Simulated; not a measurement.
## ZrPbSe3: course of a relaxation

Theory: DFT PBE, scalar-relativistic, plane waves, PAW. Run with 420 eV cutoff, 8×8×8 k-mesh, Gaussian smearing of 0.01 eV, no spin polarisation.

What was changed in ZrPbO3: O → Se on all its sites, cell and atoms relaxed.

Spin–orbit coupling is left out, which can shift energies with elements as heavy as these.

Command:

```bash
dft run input.yaml --threads 2 --pin off --max-ram 5120MiB --backend cpu --events-out ev --progress --plain --runs-dir out
```

Input:

```yaml
crystal:
  lattice:
    - [5.2841305428, 0.0, 0.0]
    - [0.0, 3.6710964233, 3.9234850163]
    - [0.0, -3.6710964233, 3.9234850163]
  atoms:
    - { symbol: Zr, position: [0.5, 0.5229163799, 0.5229163799] }
    - { symbol: Pb, position: [0.0, 0.9076390965, 0.9076390965] }
    - { symbol: Se, position: [0.5, 0.0448350879, 0.5815430837] }
    - { symbol: Se, position: [0.5, 0.5815430837, 0.0448350879] }
    - { symbol: Se, position: [0.0, 0.550065352, 0.550065352] }
basis:
  ecutwfc: 420
kpoints:
  mp_grid: { grid: [8, 8, 8] }
hamiltonian:
  xc: pbe
scf:
  occupations: { method: gaussian, width: 0.01 }
output:
  forces: true
  stress: true
  eigenvalues: true
relax:
  adjacent_minimum: "off"
  f_tol: 0.01
  max_steps: 60
  cell: { stress_tol: 0.1 }
```

F is the free energy. Steps run on the plane waves of an earlier cell, but the last one, and at times one on the way, on a freshly chosen basis, so a repeated geometry can differ a little in energy.

Steps:

```csv
step,F − F(1) (eV),largest force component (eV/Å),V (Å³/atom),P (GPa)
1,0.0000,0.112,30.444,0.03
2,-0.0023,0.137,30.437,0.01
3,-0.0051,0.044,30.431,-0.10
4,-0.0072,0.038,30.341,-0.03
5,-0.0040,0.172,29.836,0.49
6,-0.0128,0.035,30.243,0.02
7,-0.0138,0.011,30.224,-0.07
8,-0.0140,0.009,30.166,0.05
9,-0.0139,0.009,30.166,0.05
```

Relaxed structure:

```xyz
5
Lattice="5.2739 0.0000 0.0000 0.0000 3.7075 3.8570 0.0000 -3.7075 3.8570" Properties=species:S:1:pos:R:3 pbc="T T T"
Zr    2.6369    0.0000    4.2092
Pb    0.0000    0.0000    6.9439
Se    2.6369   -1.9696    2.4316
Se    2.6369    1.9696    2.4316
Se    0.0000    0.0000    4.0939
```

The structure is orthorhombic, space group Amm2 (No. 38). The conventional cell has a = 5.274 Å, b = 7.415 Å, c = 7.714 Å, α = 90.00°, β = 90.00°, γ = 90.00°. Zr (site symmetry mm2) is surrounded by 6 Se at 2.64 to 2.71 Å. Around Pb (site symmetry mm2) lie 5 Se at 2.85 to 3.23 Å. Se (site symmetry mm2) has 2 Zr at 2.64 Å and 1 Pb at 2.85 Å as nearest neighbours.

The run converged. It took 5.1 min on 2 threads of Arm Neoverse V2, with other jobs on the host, peak memory 0.8 GiB.